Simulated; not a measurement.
PdPt3:
```
CELL_PARAMETERS angstrom
     -1.96806     1.96806     3.92082
      1.96806    -1.96806     3.92082
      1.96806     1.96806    -3.92082
ATOMIC_POSITIONS crystal
  Pd 0.00000 0.00000 0.00000
  Pt 0.75000 0.25000 0.50000
  Pt 0.25000 0.75000 0.50000
  Pt 0.50000 0.50000 0.00000
```
The run started spin-polarised and ended ferromagnetic, with 1.28 μB per cell.

Relaxed with r²SCAN.

Task: Which orbitals make up the states near the Fermi level in r²SCAN (plane waves, PAW)?

Result: Within 0.5 eV of the Fermi level: Pt 5d 73 %, Pd 4d 22 %. Projections are on Löwdin-orthogonalised atomic valence shells; empty p or d shells of many metals are not among them.

Task: Tabulate the density of states.

Result: States/eV per cell of 4 atoms, in 0.25 eV bins, energy from the Fermi level.

```csv
E (eV),total,Pt 5d,Pd 4d,Pt 6s
-7.85,0.50,0.04,0.01,0.44
-7.60,0.61,0.06,0.02,0.51
-7.35,0.79,0.12,0.03,0.61
-7.10,1.30,0.37,0.11,0.79
-6.85,2.44,1.00,0.29,1.11
-6.60,2.32,1.25,0.36,0.69
-6.35,3.47,2.22,0.62,0.59
-6.10,5.53,3.67,0.93,0.84
-5.85,6.54,4.66,1.06,0.70
-5.60,6.00,4.57,0.93,0.39
-5.35,5.29,4.14,0.84,0.23
-5.10,4.42,3.49,0.71,0.14
-4.85,4.57,3.66,0.74,0.09
-4.60,5.21,3.96,1.06,0.11
-4.35,5.69,4.20,1.25,0.16
-4.10,5.88,4.31,1.26,0.21
-3.85,6.29,4.50,1.39,0.28
-3.60,7.41,5.08,1.84,0.32
-3.35,8.84,5.93,2.40,0.32
-3.10,7.77,5.04,2.28,0.26
-2.85,6.05,3.73,1.89,0.24
-2.60,5.30,3.32,1.60,0.20
-2.35,5.36,3.44,1.58,0.18
-2.10,5.96,3.87,1.76,0.17
-1.85,6.34,4.18,1.83,0.16
-1.60,5.76,3.89,1.57,0.15
-1.35,5.07,3.46,1.35,0.13
-1.10,4.84,3.30,1.29,0.13
-0.85,4.94,3.33,1.36,0.13
-0.60,5.44,3.68,1.52,0.14
-0.35,6.66,4.70,1.71,0.16
-0.10,6.33,4.66,1.44,0.16
0.15,5.21,3.98,0.95,0.20
0.40,2.85,2.08,0.43,0.24
0.65,1.66,1.04,0.23,0.26
0.90,1.04,0.47,0.13,0.28
1.15,1.01,0.39,0.12,0.30
1.40,1.04,0.35,0.11,0.32
1.65,1.03,0.31,0.10,0.32
1.90,0.98,0.27,0.08,0.31
2.15,0.97,0.25,0.07,0.31
2.40,1.02,0.25,0.06,0.34
2.65,1.02,0.22,0.05,0.33
2.90,1.02,0.20,0.05,0.33
3.15,1.01,0.17,0.04,0.31
3.40,0.99,0.15,0.04,0.30
3.65,0.96,0.13,0.03,0.28
3.90,0.94,0.11,0.03,0.26
4.15,0.92,0.10,0.02,0.25
4.40,0.90,0.09,0.02,0.24
4.65,0.86,0.08,0.02,0.22
```

Space group I4/mmm. The workflow started from a Materials Project entry (that database holds measured and hypothetical structures alike); the Crystallography Open Database copy checked does not list it. With Pd and Pt taken as one species the cell has the higher symmetry Fm-3m, so it may be an ordered model of a mixed-site phase. Whether it is the stable phase at ambient conditions was not checked. Symmetry was held in the r²SCAN relaxation; whether a distortion lowers the energy is not shown. Spin order of the final state: ferromagnetic, the only order run, not a proven ground state. Other orbital occupations within this spin state were not tried. Spin–orbit coupling is left out wherever it is not named.

Potentials: the later of the program's two PAW sets.
